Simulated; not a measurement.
CoAs3 in space group Im-3 (No. 204; Co on 8c, As on 24g) under volume change, PBEsol in a plane-wave PAW code, shape and atoms relaxed at each volume.

| V (Å³/atom) | E − E(relaxed) (meV/atom) | P (GPa) |
|---|---|---|
| 15.399 | 66.0 | 15.19 |
| 15.907 | 27.6 | 9.24 |
| 16.414 | 6.5 | 4.22 |
| 16.922 | 0.0 | -0.01 |
| 17.430 | 5.8 | -3.58 |
| 17.937 | 22.1 | -6.59 |
| 18.445 | 47.1 | -9.13 |

Question: What does a third-order Birch–Murnaghan fit give for V₀, B₀ and B′?

Answer: V₀ = 16.92 Å³/atom, B₀ = 129 GPa, B′ = 4.7.

The workflow started from a Materials Project entry (that database holds measured and hypothetical structures alike); the Crystallography Open Database files this formula in space group No. 204, but the cells were not matched. Its standing as an ambient phase is unchecked. Symmetry was held in the PBEsol relaxation; its stability against distortions is not shown here. The run is not spin-polarised.

Potentials: the later of the program's two PAW sets.
